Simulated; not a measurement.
The relaxed structure here is a generated cell of Fe2O3: the first start was made by a random draw of sites in a space group, and the end was not matched to a known phase here, so it may be hypothetical. Known forms of Fe2O3 include space group No. 167.

The end point of a relaxation of Fe2O3. Method: r2SCAN (plane waves to 500 eV, PAW, scalar-relativistic).

```cif
data_Fe2O3
_chemical_formula_sum 'Fe2 O3'
_space_group_name_H-M_alt 'P 1'
_space_group_IT_number 1
_cell_length_a 3.67944
_cell_length_b 3.67944
_cell_length_c 3.67944
_cell_angle_alpha 90.000
_cell_angle_beta 90.000
_cell_angle_gamma 90.000
loop_
_space_group_symop_operation_xyz
  'x, y, z'
loop_
_atom_site_label
_atom_site_type_symbol
_atom_site_fract_x
_atom_site_fract_y
_atom_site_fract_z
_atom_site_occupancy
Fe1 Fe 0.00000 0.00000 0.00000 1
Fe2 Fe 0.50000 0.50000 0.50000 1
O1 O 0.00000 0.50000 0.50000 1
O2 O 0.50000 0.00000 0.50000 1
O3 O 0.50000 0.50000 0.00000 1
```

Question: Determine the symmetry and give the standard cell with its independent sites.

Answer: Space group Pm-3m (No. 221); a = b = c = 3.679 Å, α = β = γ = 90.00°

```
atom  site  symmetry       x       y       z
----  ----  --------  ------  ------  ------
Fe      1a      m-3m  0.0000  0.0000  0.0000
Fe      1b      m-3m  0.5000  0.5000  0.5000
O       3c    4/mm.m  0.0000  0.5000  0.5000
```

Question: Give the shortest distances between elements (the closest pairs, up to four, under 3.6 Å).

Answer: Fe–O 1.84 Å; O–O 2.60 Å; Fe–Fe 3.19 Å.

Volume per atom: 9.96 Å³
Band gap: no gap (metallic)
Density of states at the Fermi level: about 0.90 states/eV/atom (0.05 eV Fermi–Dirac broadening, 13×13×13 k-mesh)
Magnetic moment: net 1.53 μB/atom, ferromagnetic

Spin state reached: ferromagnetic (net 1.53 μB/atom), from parallel starting moments; other spin orders were not run from this start. r2SCAN tends to overstate moments in metals. Real Fe2O3 is an antiferromagnetic insulator. The d or f electrons are treated with no Hubbard U. A magnetic insulating state can be missed without it. The program's look for a lower electronic state was skipped, cut short or left open in this run.

The run could not lose the symmetry of its start: the end is stationary, and may be a saddle point rather than a minimum.

All atoms sit on sites fixed by symmetry, so only the cell could relax.
